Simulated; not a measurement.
ScPdN$_{2}$:
```xyz
4
Lattice="1.6287 0.9403 5.9433 -1.6287 0.9403 5.9433 0.0000 -1.8807 5.9433" Properties=species:S:1:pos:R:3 pbc="T T T"
Sc     0.0000     0.0000     8.9149
Pd     0.0000     0.0000     0.0000
N      0.0000     0.0000    15.9403
N      0.0000     0.0000     1.8894
```

Relaxed with r²SCAN.

Problem. Give the Bader charges and basin volumes of the independent atoms, plane-wave PAW r²SCAN.

Solution. 

```csv
atom,Bader charge (e),Bader volume (Å³)
Sc1,+1.91,8.7
Pd2,+0.58,19.1
N3,-1.25,13.4
```

Space group R-3m. The start of the workflow was typed in or built on a structure type; neither database checked (COD, Materials Project) lists it. Whether it is the stable phase at ambient conditions was not checked. The r²SCAN relaxation kept the symmetry of its start; its stability against distortions is not shown here. No spin polarisation was allowed.

Potentials: the earlier of the program's two PAW sets. The files were generated under PBE; for other functionals the program regenerates the frozen cores, and for LDA and PBEsol the local potential too.
